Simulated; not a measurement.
Input file for the program:

Input:
```yaml
crystal:
  lattice:
    - [4.19596, 0.0, 0.0]
    - [0.0, 2.77734, 0.0]
    - [0.0, 0.0, 4.28313]
  atoms:
    - { symbol: Co, position: [0.25, 0.0, 0.812], spin: 3.0 }
    - { symbol: Co, position: [0.75, 0.0, 0.188], spin: 3.0 }
    - { symbol: Al, position: [0.25, 0.5, 0.313], spin: 0.0 }
    - { symbol: Al, position: [0.75, 0.5, 0.687], spin: 0.0 }
kpoints:
  mp_grid: { grid: [8, 12, 8] }
basis: { xc_grid: 2 }
hamiltonian:
  xc: pbe
  pseudopotentials: { kind: paw }
magnetization: { spin_polarized: true }
scf:
  occupations: { method: gaussian, width: 0.1 }
relax:
  f_tol: 0.02
  max_steps: 150
  cell: {}
output: { eigenvalues: true, populations: true }
```

Output (shortened):

```
Pseudopotential: Co, paw, valence charge 17
Pseudopotential: Al, paw, valence charge 3
Functional definition: PBE
Crystal: 4 atoms, lattice volume = 49.914 Å³
Basis set: ecut = 420 eV, 981 PW (Γ), exchange–correlation on 60×40×60 points (8 copies of the dense FFT grid, shifted against one another)
Bands: 28, of which v1, the nominal top of the filled ones, is band 20 counted from 1 (19 counted from 0)
Symmetry: 8 space group operations
Space group: Pmma (ITA 51), of the structure as read, at distance tolerance 3.7e-5 Å
k-points: 175 of 768
Starting moments: Σ|m| = 6 μB on 2 of 4 sites
Mixer restart at iter 1: flushing history
spin=Collinear: Kerker preconditioning applied to the charge; magnetization (m = ρ↑ − ρ↓) channel mixes plain (no charge-response kernel on spin).
Mixer restart at iter 3: flushing history
WARN: the starting moments were not kept: the SCF closed with an absolute magnetisation of 2.3e-4 μB, where they sum to 6 μB in size (2 sites) …
SCF 1 converged in 20 iterations: F = -11329.042001 eV  dr2 = 2.10e-10
relax step   1: F+E_penalty+E_count = -11329.04200061 eV  Δ(F+E_penalty+E_count) = +0.000e0 eV  max|allowed force component| = 9.648e-1 eV/Å  Δτ_max = 0.0000 Å  P = -7.866 GPa  Ω = 49.914 Å³  (20 SCF iters, dr2 threshold 1.00e-7 eV, accepted)
Crystal: 4 atoms, lattice volume = 48.227 Å³
Basis set: ecut = 420 eV, 929 PW (Γ), exchange–correlation on 60×40×60 points (8 copies of the dense FFT grid, shifted against one another)
Starting moments: Σ|m| = 6 μB on 2 of 4 sites; this step starts from the density that it was given
spin=Collinear: Kerker preconditioning applied to the charge; magnetization (m = ρ↑ − ρ↓) channel mixes plain (no charge-response kernel on spin).
the starting moments were not kept: the SCF closed with an absolute magnetisation of 3.4e-1 μB, where they sum to 6 μB in size (2 sites) …
SCF 2 converged in 12 iterations: F = -11329.358709 eV  dr2 = 3.13e-7
relax step   2: F+E_penalty+E_count = -11329.35870863 eV  Δ(F+E_penalty+E_count) = -3.167e-1 eV  max|allowed force component| = 6.607e-1 eV/Å  Δτ_max = 0.0921 Å  P = -4.237 GPa  Ω = 48.227 Å³  energy of the carried Pulay correction = +1.142e-3 eV  (12 SCF …
Crystal: 4 atoms, lattice volume = 46.224 Å³
Basis set: ecut = 420 eV, 917 PW (Γ), exchange–correlation on 60×40×60 points (8 copies of the dense FFT grid, shifted against one another)
spin=Collinear: Kerker preconditioning applied to the charge; magnetization (m = ρ↑ − ρ↓) channel mixes plain (no charge-response kernel on spin).
the starting moments were not kept: the SCF closed with an absolute magnetisation of 1.1e-5 μB, where they sum to 6 μB in size (2 sites) …
SCF 3 converged in 11 iterations: F = -11329.673399 eV  dr2 = 1.23e-8
relax step   3: F+E_penalty+E_count = -11329.67339859 eV  Δ(F+E_penalty+E_count) = -3.147e-1 eV  max|allowed force component| = 2.174e-1 eV/Å  Δτ_max = 0.1939 Å  P = +0.726 GPa  Ω = 46.224 Å³  energy of the carried Pulay correction = +2.551e-3 eV  (11 SCF …
Crystal: 4 atoms, lattice volume = 46.490 Å³
the starting moments were not kept: the SCF closed with an absolute magnetisation of 2.7e-6 μB, where they sum to 6 μB in size (2 sites) …
SCF 4 converged in 10 iterations: F = -11329.679377 eV  dr2 = 1.25e-7
relax step   4: F+E_penalty+E_count = -11329.67937732 eV  Δ(F+E_penalty+E_count) = -5.979e-3 eV  max|allowed force component| = 6.370e-3 eV/Å  Δτ_max = 0.0138 Å  P = -0.365 GPa  Ω = 46.490 Å³  energy of the carried Pulay correction = +2.360e-3 eV  (10 SCF …
Crystal: 4 atoms, lattice volume = 46.394 Å³
the starting moments were not kept: the SCF closed with an absolute magnetisation of 9.1e-6 μB, where they sum to 6 μB in size (2 sites) …
SCF 5 converged in 8 iterations: F = -11329.680105 eV  dr2 = 9.30e-10
relax step   5: F+E_penalty+E_count = -11329.68010521 eV  Δ(F+E_penalty+E_count) = -7.279e-4 eV  max|allowed force component| = 2.435e-4 eV/Å  Δτ_max = 0.0008 Å  P = -0.001 GPa  Ω = 46.394 Å³  energy of the carried Pulay correction = +2.429e-3 eV  (8 SCF …
Crystal: 4 atoms, lattice volume = 46.394 Å³
Basis set: ecut = 420 eV, 929 PW (Γ), exchange–correlation on 54×40×54 points (8 copies of the dense FFT grid, shifted against one another)
the starting moments were not kept: the SCF closed with an absolute magnetisation of 5.5e-8 μB, where they sum to 6 μB in size (2 sites) …
SCF 6 converged in 10 iterations: F = -11329.678711 eV  dr2 = 2.96e-12
relax step   6: F+E_penalty+E_count = -11329.67871113 eV  Δ(F+E_penalty+E_count) = +1.394e-3 eV  max|allowed force component| = 2.408e-4 eV/Å  Δτ_max = 0.0000 Å  P = -0.020 GPa  Ω = 46.394 Å³  stress off target by 7.33e-2 GPa  SCF on the basis re-selected at …
Crystal: 4 atoms, lattice volume = 46.389 Å³
the starting moments were not kept: the SCF closed with an absolute magnetisation of 6.3e-6 μB, where they sum to 6 μB in size (2 sites) …
SCF 7 converged in 7 iterations: F = -11329.678719 eV  dr2 = 5.35e-9
relax step   7: F+E_penalty+E_count = -11329.67871928 eV  Δ(F+E_penalty+E_count) = -8.154e-6 eV  max|allowed force component| = 4.399e-5 eV/Å  Δτ_max = 0.0000 Å  P = +0.000 GPa  Ω = 46.389 Å³  energy of the carried Pulay correction = +3.618e-6 eV  (7 SCF …
Crystal: 4 atoms, lattice volume = 46.389 Å³
the starting moments were not kept: the SCF closed with an absolute magnetisation of 3.2e-7 μB, where they sum to 6 μB in size (2 sites) …
SCF 8 converged in 6 iterations: F = -11329.678719 eV  dr2 = 8.99e-12
relax step   8: F+E_penalty+E_count = -11329.67871920 eV  Δ(F+E_penalty+E_count) = +8.418e-8 eV  max|allowed force component| = 4.312e-5 eV/Å  Δτ_max = 0.0000 Å  P =  0.000 GPa  Ω = 46.389 Å³  stress off target by 1.66e-3 GPa  SCF on the basis re-selected at …
the relaxation's final electronic state is not compared with the one that a single-point calculation of its input finds at the relaxed geometry …
SCF converged after 6 iterations
Stability not checked: this state was not tested for a lower state beside it, because too few of the mixer's solves of this state at the end of the SCF gave a …
Magnetization: 0.0000 μB (20.0000 up, 20.0000 down)
Absolute magnetization: 0.0000 μB (∫|ρ↑−ρ↓|, with the PAW one-centre terms)
Spin contamination: 0.0000 ħ² per cell (⟨S²⟩ above its minimum at these occupations)
Per-site moments (μB) at R_I (Å): [(1.2299651533401682e-7, 1.0187865895865513), (1.229965153220486e-7, 1.0187865895865513), (-1.0312923140909885e-8, 1.0187865895865513), (-1.0312923141055012e-8, 1.0187865895865513)]
Free energy (F): -11329.678719 eV
Harris-Foulkes:  -11329.678719 eV  (|F-HF|=5.46e-12)
Internal energy: -11329.671040 eV  (E = F + TS)
E sigma→0 (E₀):  -11329.674880 eV
Entropy (-TS):   -0.007679 eV (-1.920 meV/atom)
Fermi energy:    14.449811 eV
--- Per-component energies (eV) ---
  E_band       = -569.357121
  E_kinetic    = 966.432694
  E_local      = -7349.163667  (includes V_loc(G=0)·N_el)
  E_nonlocal   = 932.857209
  E_hartree    = 3174.165105
  E_xc         = -401.473560
  E_vxc        = -473.600727  (∫ρ·V_xc dr)
  E_paw        = -3970.305024  (= ΣΔE_a)
  E_vpaw       = -994.212633  (= ΣTr[D̂ρ^β])
  E_aug_tail   = 0.000118  (compensation charges beyond the density's cutoff)
  E_ewald      = -4682.183916
  E_smearing   = -0.007679  (= −TS)
  E_closure    =  0.000000  (closes the sum)
  Σ components = -11329.678719   (vs F -11329.678719, Δ=0.00e0)
--- Forces (eV/Å), atoms counted from 1 ---
  atom   1  Co     0.00000000     0.00000000     0.00004312
  atom   2  Co     0.00000000     0.00000000    -0.00004312
  atom   3  Al     0.00000000     0.00000000     0.00002126
  atom   4  Al     0.00000000     0.00000000    -0.00002126
  max |Σ_I F_I| component: 0.0 eV/Å
--- Stress (GPa, compression-positive) ---
       -0.000271       0.000000       0.000000
        0.000000       0.001655       0.000000
        0.000000       0.000000      -0.001516
  P = ⅓ Tr σ =  0.0000 GPa ( 0.000 kbar)
--- Band table (eV; the first three rows and the last of 350) ---
  k-point 0 ↑: bands = ["-80.2870", "-80.2810", "-43.6175", "-43.6175", "-43.5807", "-43.5796", "-43.5796", "-43.5739", "3.3638", "9.1920", "11.3774", "11.4845", "11.4851", "11.7556", "11.7557", "12.9450", "12.9450", "13.6138", "13.6139", "13.6151", …
  k-point 1 ↑: bands = ["-80.2868", "-80.2812", "-43.6161", "-43.6160", "-43.5811", "-43.5810", "-43.5804", "-43.5742", "3.5118", "8.9564", "10.7755", "11.4871", "11.5113", "11.7315", "12.2281", "12.9561", "12.9705", "13.5319", "13.5671", "13.5885", …
  k-point 2 ↑: bands = ["-80.2861", "-80.2818", "-43.6122", "-43.6119", "-43.5855", "-43.5851", "-43.5797", "-43.5749", "3.9515", "8.0371", "10.6329", "11.4952", "11.5691", "11.6729", "12.4899", "12.9923", "13.0432", "13.2851", "13.4478", "13.5163", …
  k-point 174 ↓: bands = ["-80.2811", "-80.2811", "-43.6184", "-43.6184", "-43.6175", "-43.6175", "-43.5728", "-43.5728", "9.1911", "9.1911", "11.3755", "11.3755", "11.7533", "11.7533", "11.7536", "11.7536", "12.9465", "12.9465", "12.9469", "12.9469", …
--- Relaxed structure (6 steps of the walk, 6 accepted, 2 SCFs on fresh bases) ---
  F+E_penalty+E_count = -11329.67871920 eV   max|allowed force component| = 4.312e-5 eV/Å   (the final SCF, on the basis selected at the relaxed cell)
  cell:  # Å, volume = 46.3893 Å³
    - [4.032737332203529, 0.0, 0.0]
    - [0.0, 2.8524366190968387, 0.0]
    - [0.0, 0.0, 4.032754927636394]
  atoms:
    - { symbol: Co, position: [0.25, 0.0, 0.7499984987370005] }
    - { symbol: Co, position: [0.7500000000000002, 0.0, 0.2500015012629996] }
    - { symbol: Al, position: [0.25, 0.5, 0.24999867590907762] }
    - { symbol: Al, position: [0.7500000000000002, 0.5, 0.7500013240909223] }
--- Löwdin populations: 4 sites ---
  site symbol       q [e]    m [muB]
     0     Co     16.6190     0.0000
     1     Co     16.6190     0.0000
     2     Al      3.1991     0.0000
     3     Al      3.1991     0.0000
  spilling = 0.009095 (of n_electrons = 40.000000)
```

Cost: about 2.8 core-minutes (a rough figure) on shared cores.

Space group Pm-3m (CsCl type). The cell was relaxed with PBE under the symmetry of its start. The workflow began spin-polarised and lost its moments.

Potentials: the later of the program's two PAW sets.

The program is a plane-wave DFT code.
